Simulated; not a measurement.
CsGeI$_{3}$:
```xyz
5
Lattice="4.2525 2.4552 3.6200 -4.2525 2.4552 3.6200 0.0000 -4.9103 3.6200" Properties=species:S:1:pos:R:3 pbc="T T T"
I     -2.0968     1.2106     7.2709
I      0.0000    -2.4212     7.2709
I      2.0968     1.2106     7.2709
Cs     0.0000     0.0000     0.1303
Ge     0.0000     0.0000     5.8806
```

Relaxed with PBE. Special points in fractions of this cell's reciprocal vectors: Γ (0.000, 0.000, 0.000); T (0.500, 0.500, 0.500); H2 (0.527, 0.473, 0.500); H0 (0.500, -0.473, 0.473); L (0.500, 0.000, 0.000); S0 (0.487, -0.487, 0.000); S2 (0.513, 0.000, 0.487); F (0.500, 0.000, 0.500).

Question: List the band energies nearest the valence-band maximum at these points for plane-wave PAW PBE.

Answer: In eV from the valence-band maximum; about four levels below and three above (degenerate sets whole), none deeper than 8.9 eV; points with the same levels are listed once.

| k | below | above |
|---|---|---|
| Γ | -1.46 -1.34 -1.33 -1.33 | 3.09 3.57 3.89 3.89 |
| T | -0.91 -0.91 -0.91 0.00 | 1.04 1.35 1.35 |
| H2 | -0.92 -0.92 -0.91 -0.02 | 1.04 1.37 1.41 |
| L | -1.71 -1.59 -1.45 -1.04 | 1.83 4.08 4.69 |
| S0 | -1.81 -1.77 -0.93 -0.49 | 1.46 1.74 4.48 |
| F | -1.82 -1.77 -0.92 -0.49 | 1.45 1.73 4.48 |

Space group R3m. The workflow started from an entry of the Crystallography Open Database (COD, 293 K). Whether it is the stable phase at ambient conditions was not checked. The PBE relaxation kept the symmetry of its start; its stability against distortions is not shown here. Scalar-relativistic: spin–orbit coupling is off unless named, which matters more the heavier the elements.

Potentials: the later of the program's two PAW sets.
